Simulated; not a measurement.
CaClF:
```
CaClF
1.0
    3.86636     0.00000     0.00000
    0.00000     3.86636     0.00000
    0.00000     0.00000     6.87520
Ca Cl F
2 2 2
Cartesian
  0.00000   1.93318   5.54705
  1.93318   0.00000   1.32816
  1.93318   0.00000   4.44632
  0.00000   1.93318   2.42888
  1.93318   1.93318   0.00000
  0.00000   0.00000   0.00000
```

This is the r²SCAN-relaxed structure.

### Question
All from r²SCAN in a plane-wave PAW code, unless another level is named. Estimate the Bader charges.

### Answer
Ca +1.66, Cl -0.82, F -0.85 e.

Space group P4/nmm. The first step of the workflow began from a Materials Project structure, measured or hypothetical; the Crystallography Open Database files this formula in space group No. 129, but the cells were not matched. Whether it is the stable phase at ambient conditions was not checked. Symmetry was held in the r²SCAN relaxation; whether a distortion lowers the energy is not shown.

Potentials: the later of the program's two PAW sets.
